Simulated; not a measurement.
This cell of WN (space group P-6m2) is off equilibrium:

```
CELL_PARAMETERS angstrom
      5.65805     0.00000     0.00000
     -1.41451     2.45001     0.00000
      0.00000     0.00000     2.85511
ATOMIC_POSITIONS crystal
  N  0.99794 0.99794 0.00000
  N  0.50206 0.00206 0.00000
  W  0.18367 0.68367 0.50000
  W  0.64966 0.64966 0.50000
```

Level of theory: LDA (plane waves to 420 eV, PAW, scalar-relativistic). k mesh 19×19×16 (Γ-centred), Fermi-Dirac smearing 0.05 eV. Stress and pressure are positive under compression. With partly filled bands, energies and forces of such displacements shift with the k mesh and the smearing. Spin-orbit coupling is left out, though W is heavy. The PAW data are the program's earlier set. WN is run without spin polarisation. WN was relaxed with its symmetry unable to fall.

**Question.** Predict the force on every atom, in eV/Å.

**Answer.** 
| atom | Fx | Fy | Fz |
|---|---|---|---|
| N1 | 0.053 | 0.031 | 0.000 |
| N2 | 0.024 | 0.014 | 0.000 |
| W3 | -1.330 | -0.768 | 0.000 |
| W4 | 1.252 | 0.723 | 0.000 |

**Question.** What is the stress tensor (GPa)?

**Answer.** 
```
    3.1      0.6      0.0
    0.6      2.4      0.0
    0.0      0.0      2.7
```
The pressure, a third of the trace, is 2.8 GPa.

(For displaced atoms, the force is minus the slope of the energy, and its curvature is a force constant, which sets phonon frequencies.)
